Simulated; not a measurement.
A run. Input:

Input:
```yaml
crystal:
  lattice:
    - [4.3201223562, 0.0, 0.0]
    - [0.0, 4.338096565, 0.0]
    - [0.0, 0.0, 12.2565430379]
  atoms:
    - { symbol: In, position: [0.0, 0.0, 0.9913202301] }
    - { symbol: As, position: [0.0, 0.5, 0.8675258989] }
    - { symbol: In, position: [0.5, 0.5, 0.7424268081] }
    - { symbol: As, position: [0.5, 0.0, 0.6176484126] }
    - { symbol: Ga, position: [0.0, 0.0, 0.5095498437] }
    - { symbol: Sb, position: [0.0, 0.5, 0.3850857166] }
    - { symbol: Ga, position: [0.5, 0.5, 0.2595041963] }
    - { symbol: Sb, position: [0.5, 0.0, 0.1358508938] }
kpoints:
  mp_grid: { grid: [10, 10, 4] }
hamiltonian:
  xc: r2scan
  pseudopotentials: { paw: { folder: ./paw }, kind: paw }
scf:
  occupations: { method: gaussian, width: 0.05 }
relax:
  f_tol: 0.002
  max_steps: 60
  cell: { stress_tol: 0.008 }
output: { eigenvalues: true }
```

Output (shortened):

```
Pseudopotential: In, paw, valence charge 13
Pseudopotential: As, paw, valence charge 15
Pseudopotential: Ga, paw, valence charge 13
Pseudopotential: Sb, paw, valence charge 15
Functional definition: r2SCAN
Crystal: 8 atoms, lattice volume = 229.701 Å³
Basis set: ecut = 500 eV, 5845 PW (Γ), exchange–correlation on 128×128×360 points (64 copies of the dense FFT grid, shifted against one another)
Bands: 68, of which v1, the nominal top of the filled ones, is band 56 counted from 1 (55 counted from 0)
Symmetry: 4 space group operations
Space group: Pmm2 (ITA 25), of the structure as read, at distance tolerance 6.1e-5 Å
k-points: 108 of 400 (time reversal used)
SCF 1 converged in 10 iterations: F = -41534.252042 eV  dr2 = 5.11e-8
relax step   1: F+E_penalty+E_count = -41534.25204204 eV  Δ(F+E_penalty+E_count) = +0.000e0 eV  max|allowed force component| = 2.603e-2 eV/Å  Δτ_max = 0.0000 Å  P = -0.048 GPa  Ω = 229.701 Å³  (10 SCF iters, dr2 threshold 1.00e-7 eV, accepted)
Crystal: 8 atoms, lattice volume = 229.283 Å³
Basis set: ecut = 500 eV, 5829 PW (Γ), exchange–correlation on 128×128×360 points (64 copies of the dense FFT grid, shifted against one another)
the search or the solves at the SCF's close seem to have found levels that the self-consistency loop had missed (the run counts 1) …
SCF 2 converged in 7 iterations: F = -41534.251902 eV  dr2 = 1.52e-8
relax step   2: F+E_penalty+E_count = -41534.25190151 eV  Δ(F+E_penalty+E_count) = +1.405e-4 eV  max|allowed force component| = 6.897e-2 eV/Å  Δτ_max = 0.0086 Å  P = +0.058 GPa  Ω = 229.283 Å³  energy of the carried Pulay correction = +5.625e-5 eV  (7 SCF …
Crystal: 8 atoms, lattice volume = 229.489 Å³
SCF 3 converged in 16 iterations: F = -41534.252320 eV  dr2 = 6.67e-13
relax step   3: F+E_penalty+E_count = -41534.25232034 eV  Δ(F+E_penalty+E_count) = -2.783e-4 eV  max|allowed force component| = 3.238e-3 eV/Å  Δτ_max = 0.0022 Å  P = +0.003 GPa  Ω = 229.489 Å³  energy of the carried Pulay correction = +2.850e-5 eV  (16 SCF iters, accepted)
Crystal: 8 atoms, lattice volume = 229.507 Å³
SCF 4 converged in 8 iterations: F = -41534.252330 eV  dr2 = 1.10e-9
relax step   4: F+E_penalty+E_count = -41534.25232957 eV  Δ(F+E_penalty+E_count) = -9.231e-6 eV  max|allowed force component| = 1.391e-3 eV/Å  Δτ_max = 0.0007 Å  P = -0.001 GPa  Ω = 229.507 Å³  energy of the carried Pulay correction = +2.614e-5 eV  (8 SCF …
Crystal: 8 atoms, lattice volume = 229.507 Å³
SCF 5 converged in 9 iterations: F = -41534.252305 eV  dr2 = 1.38e-12
relax step   5: F+E_penalty+E_count = -41534.25230476 eV  Δ(F+E_penalty+E_count) = +2.481e-5 eV  max|allowed force component| = 1.393e-3 eV/Å  Δτ_max = 0.0000 Å  P = -0.001 GPa  Ω = 229.507 Å³  stress off target by 1.47e-3 GPa  SCF on the basis re-selected at …
SCF converged after 9 iterations
Free energy (F): -41534.252305 eV
Harris-Foulkes:  -41534.252305 eV  (|F-HF|=2.18e-11)
Internal energy: -41534.252116 eV  (E = F + TS)
E sigma→0 (E₀):  -41534.252210 eV
Entropy (-TS):   -0.000189 eV (-0.024 meV/atom)
Fermi energy:    7.488618 eV
--- Per-component energies (eV) ---
  E_band       = -1248.837518
  E_kinetic    = 1178.250016
  E_local      = -13914.354901  (includes V_loc(G=0)·N_el)
  E_nonlocal   = 467.810809
  E_hartree    = 7019.752043
  E_xc         = -688.775454
  E_vxc        = -647.780205  (∫ρ·V_xc dr)
  E_paw        = -25670.885953  (= ΣΔE_a)
  E_vpaw       = -2410.844069  (= ΣTr[D̂ρ^β])
  E_aug_tail   = 0.000052  (compensation charges beyond the density's cutoff)
  E_vtau       = 38.576690  (kinetic-family band-sum trace: ∫τ·v_τ [+ j·A + Jᵃ·Aᵃ] dr)
  E_ewald      = -9924.771022
  E_core_change = -1.277706  (= ΣΔE_core)
  E_smearing   = -0.000189  (= −TS)
  E_closure    = 0.000000  (closes the sum)
  Σ components = -41534.252305   (vs F -41534.252305, Δ=0.00e0)
--- Forces (eV/Å), atoms counted from 1 ---
  atom   1  In     0.00000000     0.00000000    -0.00080231
  atom   2  As     0.00000000     0.00000000    -0.00058929
  atom   3  In     0.00000000     0.00000000    -0.00043441
  atom   4  As     0.00000000     0.00000000     0.00010779
  atom   5  Ga     0.00000000     0.00000000    -0.00077835
  atom   6  Sb     0.00000000     0.00000000     0.00023041
  atom   7  Ga     0.00000000     0.00000000     0.00139304
  atom   8  Sb     0.00000000     0.00000000     0.00086945
  max |Σ_I F_I| component: 3.66e-6 eV/Å
--- Stress (GPa, compression-positive) ---
       -0.001217       0.000000       0.000000
        0.000000      -0.001468       0.000000
        0.000000       0.000000      -0.000686
  P = ⅓ Tr σ = -0.0011 GPa (-0.011 kbar)
--- Band table (eV; the first three rows and the last of 108) ---
  k-point 0: bands = ["-28.6569", "-28.6511", "-28.6445", "-28.6412", "-28.6339", "-28.5586", "-28.5583", "-28.5541", "-28.5483", "-28.5470", "-21.9619", "-21.9603", "-21.9571", "-21.9386", "-21.9337", "-21.8669", "-21.8592", "-21.8555", "-21.8380", …
  k-point 1: bands = ["-28.6569", "-28.6511", "-28.6445", "-28.6412", "-28.6339", "-28.5586", "-28.5583", "-28.5541", "-28.5483", "-28.5470", "-21.9619", "-21.9603", "-21.9571", "-21.9386", "-21.9337", "-21.8669", "-21.8592", "-21.8555", "-21.8380", …
  k-point 2: bands = ["-28.6569", "-28.6511", "-28.6445", "-28.6412", "-28.6339", "-28.5586", "-28.5583", "-28.5541", "-28.5483", "-28.5470", "-21.9619", "-21.9603", "-21.9571", "-21.9386", "-21.9337", "-21.8669", "-21.8592", "-21.8555", "-21.8380", …
  k-point 107: bands = ["-28.6560", "-28.6514", "-28.6447", "-28.6414", "-28.6335", "-28.5588", "-28.5576", "-28.5543", "-28.5485", "-28.5465", "-21.9621", "-21.9588", "-21.9533", "-21.9361", "-21.9353", "-21.8686", "-21.8563", "-21.8523", "-21.8335", …
--- Relaxed structure (4 steps of the walk, 3 accepted, 1 SCFs on fresh bases) ---
  F+E_penalty+E_count = -41534.25230476 eV   max|allowed force component| = 1.393e-3 eV/Å   (the final SCF, on the basis selected at the relaxed cell)
  cell:  # Å, volume = 229.5066 Å³
    - [4.317090102904433, 0.0, 0.0]
    - [0.0, 4.331168088833786, 0.0]
    - [0.0, 0.0, 12.274366635065887]
  atoms:
    - { symbol: In, position: [0.0, 0.0, 0.9915339307644712] }
    - { symbol: As, position: [0.0, 0.49999999999999994, 0.8674978247450036] }
    - { symbol: In, position: [0.5, 0.49999999999999994, 0.7425804936699595] }
    - { symbol: As, position: [0.5, 0.0, 0.6175880246453146] }
    - { symbol: Ga, position: [0.0, 0.0, 0.509602748328547] }
    - { symbol: Sb, position: [0.0, 0.49999999999999994, 0.384928631441326] }
    - { symbol: Ga, position: [0.5, 0.49999999999999994, 0.25952116260655295] }
    - { symbol: Sb, position: [0.5, 0.0, 0.13565918389882511] }
```

Cost: very roughly 40 core-minutes on shared cores.

The start of the workflow was typed in or built on a structure type; neither database checked (COD, Materials Project) lists it. Its standing as an ambient phase is unchecked. Symmetry was held in the r²SCAN relaxation; its stability against distortions is not shown here. Spin–orbit coupling is left out wherever it is not named.

Potentials: the earlier of the program's two PAW sets. The files were generated under PBE; for other functionals the program regenerates the frozen cores, and for LDA and PBEsol the local potential too.

The program is a plane-wave DFT code.
